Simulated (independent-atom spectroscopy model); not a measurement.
**Electron backscattering and penetration of VZn₂BiO₆**

Material: VZn₂BiO₆, density 5.95 g/cm³ (from a DFT-relaxed cell). Monte Carlo simulation with 6000 electron tracks, free-atom Dirac elastic cross sections and the Joy-Luo stopping power; no straggling, secondaries or channelling.

Beam tilt 0° from the normal.

```
beam (keV)  backscatter coefficient  mean exit energy / beam energy  depth holding 99 % of tracks (nm)  median deposition depth (nm)  radius holding 90 % of exits (nm)
         2                     0.32                            0.69                                 47                            14                                 22
        20                     0.35                            0.71                               1600                           480                                850
        30                     0.35                            0.72                               3000                           930                               1700
```

Run: 1.2 s of CPU time on 1 thread of Intel(R) Xeon(R) Processor @ 2.60GHz (shared host), peak memory 0.87 GiB.
